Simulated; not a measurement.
Unnamed-code input:

Unnamed-code input:
```yaml
crystal:
  lattice:
    - [7.5866045816, 0.0, 0.0]
    - [-3.7933022908, 6.5701922962, 0.0]
    - [0.0, 0.0, 4.6265420937]
  atoms:
    - { symbol: La, position: [0.0, 0.5767904004, 0.0] }
    - { symbol: La, position: [0.5767904004, 0.0, 0.0] }
    - { symbol: La, position: [0.4232095996, 0.4232095996, 0.0] }
    - { symbol: Mg, position: [0.0, 0.2409523725, 0.5] }
    - { symbol: Mg, position: [0.2409523725, 0.0, 0.5] }
    - { symbol: Mg, position: [0.7590476275, 0.7590476275, 0.5] }
    - { symbol: Ga, position: [0.3333333333, 0.6666666667, 0.5] }
    - { symbol: Ga, position: [0.6666666667, 0.3333333333, 0.5] }
    - { symbol: Ga, position: [0.0, 0.0, 0.0] }
kpoints:
  mp_grid: { grid: [6, 6, 9] }
  band_path:
    path:
      - [[0.0, 0.0, 0.0], [0.5, 0.0, 0.0], [0.3333333333, 0.3333333333, 0.0], [0.0, 0.0, 0.0], [0.0, 0.0, 0.5], [0.5, 0.0, 0.5], [0.3333333333, 0.3333333333, 0.5], [0.0, 0.0, 0.5]]  # Γ-M-K-Γ-A-L-H-A
      - [[0.5, 0.0, 0.5], [0.5, 0.0, 0.0]]  # L-M
      - [[0.3333333333, 0.3333333333, 0.5], [0.3333333333, 0.3333333333, 0.0]]  # H-K
    npoints: 12
hamiltonian:
  xc: r2scan
  pseudopotentials: { kind: paw }
scf:
  n_extra_bands: 18
  convergence: { dr2_threshold: 0.0000000001 }
  occupations: { method: gaussian, width: 0.1 }
checkpoint: { write: metal.run }
output:
  forces: true
  stress: true
  eigenvalues: true
  cutoff_correction: 700 eV
  dos:
    e_range: [-15.0, 12.0]
    de: 0.05
    nscf_kmesh: { grid: [10, 10, 14] }
    projected: { site_lists: { cell: [Ga, La, Mg] } }
```

Output (shortened):

```
La: projections on atomic orbitals take those of the free atom [Kr 4d10] 4f0 5s2 5p6 5d1 6s2, of charge +0.00 (hamiltonian.pseudopotentials.projection_atoms) …
Pseudopotentials: kind: paw
Pseudopotential: La, paw, valence charge 11
Pseudopotential: Mg, paw, valence charge 10
Pseudopotential: Ga, paw, valence charge 13
Functional definition: r2SCAN
Crystal: 9 atoms, lattice volume = 230.612 Å³
Basis set: ecut = 500 eV, 5891 PW (Γ), exchange–correlation on 240×240×144 points (64 copies of the dense FFT grid, shifted against one another)
Bands: 69, of which v1, the nominal top of the filled ones, is band 51 counted from 1 (50 counted from 0)
Symmetry: 12 space group operations
Space group: P-62m (ITA 189), of the structure as read, at distance tolerance 6.1e-5 Å
k-points: 35 of 324 (time reversal used)
PAW frozen core: La, regenerated for the run's functional
PAW frozen core: Mg, regenerated for the run's functional
PAW frozen core: Ga, regenerated for the run's functional
Initial wavefunctions: pseudopotential atomic-orbital guess
Eigensolver: davidson
Functional: x = r2scan, c = r2scan; τ floored in thin density (d = 2e-4 eV/Å³)
SCF iter   1: F=—  HF=-35948.873124 eV  |F-HF|=—  |Δ(HF+E_count)|=         —  Δρ=9.13e-3  dr2=3.44e-1  dr2_τ=1.31e-2  ethr=1.77e-3  ⟨swp⟩=7.3  Hψ=10022  notcnv=0
all-band conjugate gradients solve this SCF's bands
preconditioner: auto → Kerker (q_TF=auto, 2.381 Å⁻¹)
SCF iter   2: F=—  HF=-35949.015300 eV  |F-HF|=—  |Δ(HF+E_count)|=   1.42e-1  Δρ=4.55e-3  dr2=1.09e-1  dr2_τ=1.27e-3  ethr=3.37e-4  ⟨swp⟩=2.9  Hψ=4482  notcnv=0  defer=417
SCF iter   3: F=—  HF=-35948.995805 eV  |F-HF|=—  |Δ(HF+E_count)|=   1.95e-2  Δρ=2.31e-3  dr2=2.42e-2  dr2_τ=3.52e-4  ethr=1.07e-4  ⟨swp⟩=2.6  Hψ=3131  notcnv=0  defer=417
SCF iter   4: F=—  HF=-35948.990914 eV  |F-HF|=—  |Δ(HF+E_count)|=   4.89e-3  Δρ=6.55e-4  dr2=1.66e-3  dr2_τ=3.67e-5  ethr=2.37e-5  ⟨swp⟩=2.2  Hψ=3171  notcnv=0  defer=417
SCF iter   5: F=—  HF=-35948.990951 eV  |F-HF|=—  |Δ(HF+E_count)|=   3.72e-5  Δρ=2.22e-4  dr2=2.36e-4  dr2_τ=5.27e-6  ethr=1.63e-6  ⟨swp⟩=2.0  Hψ=3536  notcnv=0  defer=419
SCF iter   6: F=—  HF=-35948.991004 eV  |F-HF|=—  |Δ(HF+E_count)|=   5.31e-5  Δρ=9.82e-5  dr2=3.08e-5  dr2_τ=2.54e-7  ethr=2.31e-7  ⟨swp⟩=2.0  Hψ=3240  notcnv=0  defer=419
SCF iter   7: F=—  HF=-35948.991015 eV  |F-HF|=—  |Δ(HF+E_count)|=   1.10e-5  Δρ=6.58e-5  dr2=9.97e-6  dr2_τ=1.07e-7  ethr=3.02e-8  ⟨swp⟩=2.1  Hψ=3205  notcnv=0  defer=419
SCF iter   8: F=—  HF=-35948.991005 eV  |F-HF|=—  |Δ(HF+E_count)|=   1.00e-5  Δρ=2.25e-5  dr2=1.99e-6  dr2_τ=1.12e-8  ethr=9.78e-9  ⟨swp⟩=2.0  Hψ=3205  notcnv=0  defer=419
SCF iter  13: F=-35948.991119 eV  HF=-35948.991119 eV  |F-HF|=2.18e-11  |Δ(HF+E_count)|=  2.40e-10  Δρ=1.45e-7  dr2=9.09e-11  dr2_τ=6.21e-13  ethr=1.00e-12  ⟨swp⟩=11.9  Hψ=13875  notcnv=0
SCF 1 converged in 13 iterations: F = -35948.991119 eV  dr2 = 9.09e-11
NSCF: frozen V_eff on 111 k-points
NSCF: frozen V_eff on 112 k-points
SCF converged after 13 iterations
Free energy (F): -35948.991119 eV
Harris-Foulkes:  -35948.991119 eV  (|F-HF|=2.18e-11)
Internal energy: -35948.982326 eV  (E = F + TS)
E sigma→0 (E₀):  -35948.986722 eV
Entropy (-TS):   -0.008793 eV (-0.977 meV/atom)
Estimated correction to a cutoff of 700 eV: -0.012320 eV
Fermi energy:    9.299011 eV
--- Per-component energies (eV) ---
  E_band       = -1332.224461
  E_kinetic    = 1143.912314
  E_local      = -11911.148369  (includes V_loc(G=0)·N_el)
  E_nonlocal   = 1837.854367
  E_hartree    = 4951.998015
  E_xc         = -664.546865
  E_vxc        = -777.625286  (∫ρ·V_xc dr)
  E_paw        = -23200.282065  (= ΣΔE_a)
  E_vpaw       = -1571.276237  (= ΣTr[D̂ρ^β])
  E_aug_tail   = -0.000134  (compensation charges beyond the density's cutoff)
  E_vtau       = 42.062434  (kinetic-family band-sum trace: ∫τ·v_τ [+ j·A + Jᵃ·Aᵃ] dr)
  E_ewald      = -8104.937292
  E_core_change = -1.832297  (= ΣΔE_core)
  E_smearing   = -0.008793  (= −TS)
  E_closure    = 0.000000  (closes the sum)
  Σ components = -35948.991119   (vs F -35948.991119, Δ=0.00e0)
  [band-id]    e_kinetic+e_local+e_nonlocal+2·e_hartree+e_vxc+e_vpaw+e_augmentation_tail+e_vtau = -1332.224880   (vs E_band -1332.224461, Δ=-4.20e-4)
--- Forces (eV/Å), atoms counted from 1 ---
  atom   1  La     0.00048363    -0.00083767     0.00000000
  atom   2  La    -0.00096726     0.00000000     0.00000000
  atom   3  La     0.00048363     0.00083767     0.00000000
  atom   4  Mg    -0.00004513     0.00007816     0.00000000
  atom   5  Mg     0.00009025     0.00000000     0.00000000
  atom   6  Mg    -0.00004513    -0.00007816     0.00000000
  atom   7  Ga     0.00000000     0.00000000     0.00000000
  atom   8  Ga     0.00000000     0.00000000     0.00000000
  atom   9  Ga     0.00000000     0.00000000     0.00000000
  max |Σ_I F_I| component: 3.41e-17 eV/Å
--- Stress (GPa, compression-positive) ---
       -0.003655       0.000000       0.000000
        0.000000      -0.003655       0.000000
        0.000000       0.000000      -0.007282
  P = ⅓ Tr σ = -0.0049 GPa (-0.049 kbar)
  The stress holds the Pulay correction. Without it, at fixed plane waves, as pw.x and ABINIT print it: P = -0.0446 GPa
  The stress includes an estimate of the error left by incomplete SCF convergence (largest component 0.0000 GPa).
--- Band table (eV; the first three rows and the last of 35) ---
  k-point 0: bands = ["-69.4335", "-69.4326", "-69.4326", "-34.5421", "-34.5387", "-34.5372", "-34.5372", "-34.5320", "-34.5320", "-34.5227", "-34.5227", "-34.5194", "-24.6601", "-24.5977", "-24.5977", "-8.2999", "-8.1724", "-8.1724", "-7.9288", "-7.9208", "-7.8406", "-7.8406", "-7.6361", "-7.6361", "-5.5958", "-5.5941", "-5.5941", "-5.5818", "-5.5818", "-5.1571", "-5.1571", "-5.1495", "-5.1495", "-5.1360", "-5.1360", "-5.1190", "-5.0972", "-5.0972", "-5.0950", "1.4530", "2.9096", "4.1603", "6.4451", "6.4451", "6.9041", "6.9041", "8.0770", "8.6385", "8.7709", "9.3395", "9.3395", "9.8545", "9.8545", "9.8999", "9.9849", "9.9849", "10.2539", "10.7241", "11.0157", "11.0157", "11.1231", "11.4346", "11.4346", "11.4491", "11.4491", "11.5647", "11.5647", "11.5810", "11.6465"]
  k-point 1: bands = ["-69.4335", "-69.4326", "-69.4326", "-34.5421", "-34.5387", "-34.5372", "-34.5372", "-34.5320", "-34.5320", "-34.5227", "-34.5227", "-34.5194", "-24.6593", "-24.5970", "-24.5970", "-8.2935", "-8.1706", "-8.1706", "-7.9523", "-7.9184", "-7.8547", "-7.8547", "-7.6359", "-7.6359", "-5.5945", "-5.5944", "-5.5944", "-5.5817", "-5.5817", "-5.1563", "-5.1563", "-5.1509", "-5.1509", "-5.1310", "-5.1310", "-5.1180", "-5.1006", "-5.1006", "-5.0961", "1.5583", "2.9806", "4.0180", "6.4742", "6.4742", "7.0037", "7.0037", "7.7705", "8.2855", "8.8532", "8.9931", "8.9931", "9.8619", "9.9956", "9.9956", "10.1632", "10.1632", "10.4253", "11.1276", "11.1276", "11.1289", "11.1562", "11.3872", "11.3872", "11.4272", "11.4272", "11.5671", "11.5671", "11.5829", "11.6531"]
  k-point 2: bands = ["-69.4335", "-69.4326", "-69.4326", "-34.5421", "-34.5388", "-34.5373", "-34.5373", "-34.5320", "-34.5320", "-34.5227", "-34.5227", "-34.5194", "-24.6574", "-24.5955", "-24.5955", "-8.2772", "-8.1659", "-8.1659", "-8.0094", "-7.9139", "-7.8901", "-7.8901", "-7.6354", "-7.6354", "-5.5954", "-5.5954", "-5.5911", "-5.5816", "-5.5816", "-5.1545", "-5.1545", "-5.1530", "-5.1530", "-5.1197", "-5.1197", "-5.1156", "-5.1091", "-5.1091", "-5.0988", "1.8561", "3.1669", "3.7056", "6.4681", "6.4681", "6.7282", "7.3561", "7.3561", "8.2097", "8.6074", "8.6074", "8.7637", "10.0719", "10.0719", "10.2185", "10.4230", "10.4230", "10.6351", "11.2378", "11.2378", "11.2505", "11.3010", "11.3010", "11.4011", "11.4051", "11.4051", "11.5736", "11.5736", "11.5883", "11.6430"]
  k-point 34: bands = ["-69.4335", "-69.4326", "-69.4326", "-34.5421", "-34.5388", "-34.5374", "-34.5374", "-34.5320", "-34.5320", "-34.5227", "-34.5227", "-34.5194", "-24.6231", "-24.6231", "-24.5929", "-8.1227", "-8.1227", "-8.1151", "-8.0339", "-8.0339", "-7.9583", "-7.8507", "-7.8507", "-7.7014", "-5.5969", "-5.5969", "-5.5836", "-5.5782", "-5.5782", "-5.1518", "-5.1517", "-5.1517", "-5.1514", "-5.1267", "-5.1161", "-5.1161", "-5.1066", "-5.1066", "-5.0997", "3.0690", "3.2958", "3.2958", "4.6366", "6.9765", "6.9765", "7.5075", "7.5075", "8.0052", "8.2558", "8.2558", "8.7199", "9.9145", "9.9145", "10.4191", "10.5582", "11.0410", "11.0410", "11.0432", "11.2047", "11.2047", "11.4575", "11.4575", "11.5267", "11.5267", "11.5764", "11.6224", "11.6571", "11.6571", "11.6790"]
  band table: 69 of 69 bands, residual norms ≤ 1.0e-3 eV
```

Cost: roughly 7 core-minutes on shared cores.

The workflow started from a Materials Project entry (that database holds measured and hypothetical structures alike); the Crystallography Open Database files this formula in space group No. 189, but the cells were not matched. Its standing as an ambient phase is unchecked. The cell was relaxed with r²SCAN under the symmetry of its start; its stability against distortions is not shown here. Axis ratios of metals converge slowly with the k-mesh, so a and c are less sure than the volume. Scalar-relativistic: spin–orbit coupling is off unless named, which matters more the heavier the elements.

Potentials: the later of the program's two PAW sets.

The unnamed code is a plane-wave DFT program.
